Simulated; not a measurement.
A starting guess for Zr$_{2}$SiN:

```yaml
crystal:
  lattice:
    - [3.26224, 0.00000, 0.00000]
    - [-1.63112, 2.82518, 0.00000]
    - [0.00000, 0.00000, 14.42791]
  atoms:
    - { symbol: Zr, position: [0.66667, 0.33333, 0.58908] }
    - { symbol: Zr, position: [0.33333, 0.66667, 0.41092] }
    - { symbol: Zr, position: [0.33333, 0.66667, 0.08908] }
    - { symbol: Zr, position: [0.66667, 0.33333, 0.91092] }
    - { symbol: Si, position: [0.66667, 0.33333, 0.25000] }
    - { symbol: Si, position: [0.33333, 0.66667, 0.75000] }
    - { symbol: N, position: [0.00000, 0.00000, 0.50000] }
    - { symbol: N, position: [0.00000, 0.00000, 0.00000] }
```

**Question.** What pressure and largest force component does the unnamed program at the PBE level (PAW) find here?

**Answer.** -8.2 GPa and 1.04 eV/Å.

**Question.** Cell and atoms are relaxed under the start's symmetry. What changes?

**Answer.** The volume shrinks by 6.6 % and the energy changes by -79 meV/atom; space group P6_3/mmc. Structure at the end of this first relaxation, on a coarse k-mesh:
```yaml
crystal:
  lattice:
    - [3.26231, 0.00000, 0.00000]
    - [-1.63115, 2.82524, 0.00000]
    - [0.00000, 0.00000, 13.47253]
  atoms:
    - { symbol: Zr, position: [0.66667, 0.33333, 0.59524] }
    - { symbol: Zr, position: [0.33333, 0.66667, 0.40476] }
    - { symbol: Zr, position: [0.33333, 0.66667, 0.09524] }
    - { symbol: Zr, position: [0.66667, 0.33333, 0.90476] }
    - { symbol: Si, position: [0.66667, 0.33333, 0.25000] }
    - { symbol: Si, position: [0.33333, 0.66667, 0.75000] }
    - { symbol: N, position: [0.00000, 0.00000, 0.50000] }
    - { symbol: N, position: [0.00000, 0.00000, 0.00000] }
```

The start of the workflow was typed in or built on a structure type; neither database checked (COD, Materials Project) lists it. Whether it is the stable phase at ambient conditions was not checked. Symmetry was held in the PBE relaxation; whether a distortion lowers the energy is not shown. The run is not spin-polarised.

Potentials: the earlier of the program's two PAW sets.
